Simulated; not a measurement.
Input and command of a plane-wave DFT calculation:

```yaml
crystal:
  lattice:
    - [5.8111654672, 0.0, 0.0]
    - [-2.9055827336, 5.0326169202, 0.0]
    - [0.0, 0.0, 4.4221131811]
  atoms:
    - { symbol: Rb, position: [0.0, 0.0, 0.0] }
    - { symbol: Au, position: [0.3333333333, 0.6666666667, 0.0] }
    - { symbol: Au, position: [0.6666666667, 0.3333333333, 0.0] }
    - { symbol: Au, position: [0.5, 0.0, 0.5] }
    - { symbol: Au, position: [0.5, 0.5, 0.5] }
    - { symbol: Au, position: [0.0, 0.5, 0.5] }
basis:
  ecutwfc: 420
kpoints:
  mp_grid: { grid: [6, 6, 8] }
hamiltonian:
  xc: pbesol
scf:
  occupations: { method: gaussian, width: 0.1 }
output:
  forces: true
  stress: true
  eigenvalues: true
relax:
  adjacent_minimum: "off"
  f_tol: 0.008
  max_steps: 40
  cell: { stress_tol: 0.015, fix: [a, b, gamma] }
```

```bash
dft run input.yaml --threads 1 --pin off --max-ram 2560MiB --backend cpu --events-out ev --progress --plain --runs-dir out
```

Processor: Arm Neoverse V1, 1 thread, on a host shared with other jobs.

Estimate time, memory and problem size.

About 62 s on 1 thread of Arm Neoverse V1, with other jobs on the host, peak memory 0.49 GiB. It solves 63 bands at 35 k points (the mesh reduced by symmetry) with about 2523 plane waves (on the last cell), in 19 SCF iterations over 4 ionic steps.
